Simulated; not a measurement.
Starting cell, PbS (rock salt):

```
CELL_PARAMETERS angstrom
      0.00000     5.90270     5.90270
      2.95135     2.95135     5.90270
      2.95135     2.95135     0.00000
ATOMIC_POSITIONS crystal
  Pb 0.00000 0.50000 0.50000
  Pb 0.50000 0.50000 0.50000
  S  0.00000 0.00000 0.00000
  S  0.50000 0.00000 0.00000
```

The atoms are displaced by Q × the pattern below (from a DFPT mode at X = (0.5, 0.5, 0.0), largest move 1; Q in Å), at fixed cell. It is one choice among 2 degenerate patterns. (q is in reciprocal vectors of the primitive cell; the cell shown is doubled to hold the pattern.)

```json
[
 {"atom": "Pb1", "x": "0.000", "y": "-0.066", "z": "0.000"},
 {"atom": "Pb2", "x": "0.000", "y": "0.066", "z": "0.000"},
 {"atom": "S3", "x": "0.000", "y": "-1.000", "z": "0.000"},
 {"atom": "S4", "x": "0.000", "y": "1.000", "z": "0.000"}
]
```

Method: PBEsol (plane waves to 420 eV, PAW, scalar-relativistic). k mesh 10×10×10 (Γ-centred), Fermi-Dirac smearing 0.05 eV. E stands for the smeared free energy. PbS was relaxed with its symmetry unable to fall. Spin-orbit coupling is left out, though Pb is heavy. The relaxation of PbS began in P3_121 and ended in this group. ΔE is measured from the undisplaced structure.

```json
[
 {"Q (Å)": "-0.1000", "ΔE (meV/cell)": "13.3"},
 {"Q (Å)": "-0.0833", "ΔE (meV/cell)": "9.1"},
 {"Q (Å)": "-0.0667", "ΔE (meV/cell)": "5.8"},
 {"Q (Å)": "-0.0500", "ΔE (meV/cell)": "withheld"},
 {"Q (Å)": "-0.0333", "ΔE (meV/cell)": "1.4"},
 {"Q (Å)": "-0.0167", "ΔE (meV/cell)": "0.4"},
 {"Q (Å)": "0.0000", "ΔE (meV/cell)": "0.0"},
 {"Q (Å)": "0.0167", "ΔE (meV/cell)": "0.4"},
 {"Q (Å)": "0.0333", "ΔE (meV/cell)": "1.4"},
 {"Q (Å)": "0.0500", "ΔE (meV/cell)": "withheld"},
 {"Q (Å)": "0.0667", "ΔE (meV/cell)": "5.8"},
 {"Q (Å)": "0.0833", "ΔE (meV/cell)": "9.1"},
 {"Q (Å)": "0.1000", "ΔE (meV/cell)": "13.3"}
]
```

Fit an even polynomial form (powers 2, 4) to the given rows and predict ΔE at Q = 0.0500.

Least squares on the 11 given rows: ΔE = (1277)·Q² + (5306)·Q⁴, in meV/cell with Q in Å; root-mean-square residual 0.02 meV/cell. At 0.0500 the fit gives 3.2 meV/cell; the calculation gives 3.2 meV/cell, the same to the digits shown. The quadratic term alone would give 3.2 meV/cell.

(For displaced atoms, the force is minus the slope of the energy, and its curvature is a force constant, which sets phonon frequencies.)
